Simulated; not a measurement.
A trial structure of NdH3 was built thus: species swapped into a database cell of YI3 (R-3, No. 148), with Nd on the Y sites and H on the I sites. The dimensions are guesses.

```cif
data_structure
_symmetry_space_group_name_H-M 'P 1'
_symmetry_Int_Tables_number 1
_cell_length_a 5.6196
_cell_length_b 5.6196
_cell_length_c 5.6196
_cell_angle_alpha 54.372
_cell_angle_beta 54.372
_cell_angle_gamma 54.372
_cell_volume 109.01
loop_
_atom_site_label
_atom_site_type_symbol
_atom_site_fract_x
_atom_site_fract_y
_atom_site_fract_z
_atom_site_occupancy
Nd1 Nd 0.16627 0.16627 0.16627 1
Nd2 Nd 0.83373 0.83373 0.83373 1
H1 H 0.07123 0.76059 0.41754 1
H2 H 0.41754 0.07123 0.76059 1
H3 H 0.76059 0.41754 0.07123 1
H4 H 0.92877 0.23941 0.58246 1
H5 H 0.58246 0.92877 0.23941 1
H6 H 0.23941 0.58246 0.92877 1
```

These are results of DFT PBE, scalar-relativistic, plane waves, PAW, and for the lanthanide a 4f-in-core norm-conserving potential, in the program, not measurements. Cutoff 660 eV, Gaussian smearing, Γ-centred meshes. Cell and atoms relax first on a coarse mesh, the cell is then made exact in the group found at 0.06 to 0.08 Å, and last on a converged mesh; the steps can't lower the symmetry of their start. No spin polarisation.

A guess keeps its type if space group and coordination stay and the shape of the cell changes little (axis ratios within about 15 %, angles within 6°); the volume may change.

**Question.** Will the relaxed cell still be of the starting type?

**Answer.** It doesn't keep its type. The symmetry goes from R-3 (No. 148) to R-3c (No. 167). The volume per atom shrinks by 19.3 %, from 13.6 to 11.0 Å³. The shortest distance goes from 2.07 Å (Nd–H) to 2.26 Å (Nd–H). Counting neighbours within 15 % of an atom's shortest distance, the start has H 2, Nd 6 and the end H 7, Nd 9. In detail, at the end around Nd lie 9 H at 2.26–2.37 Å; around H lie 3 Nd at 2.26–2.37 Å, 4 H at 2.37 Å and 4 H at 2.66–2.71 Å.

```
Nd H
1.0
     3.07204    1.77364    2.68999
    -3.07204    1.77364    2.68999
     0.00000   -3.54728    2.68999
Nd H
2 6
Cartesian
  0.0000 0.0000 2.0175
  0.0000 0.0000 6.0525
  -1.9420 0.1837 3.3625
  0.8119 -1.7736 3.3625
  1.1301 1.5900 3.3625
  1.9420 -0.1837 4.7075
  -0.8119 1.7736 4.7075
  -1.1301 -1.5900 4.7075
```

The last run used a 6×6×6 mesh for its 8-atom cell and Gaussian smearing of 0.02 eV. A later test with randomly moved atoms led to a structure 97 meV/atom lower, so this end is a saddle point or a shallow minimum. 

The lanthanide is trivalent by construction, without f bands, f moments or other valences.

Run times: 4 of the runs behind this (inputs of 8 atoms; 1 unconverged or failed) lasted 13 to 32 s of wall time each, on one thread of Arm Neoverse V2. Launch command: `dft run input.yaml --threads 1 --pin off --max-ram 2816MiB --backend cpu --events-out ev --progress --plain --runs-dir out`. The hosts were shared, so the times are rough. The program was a development build.
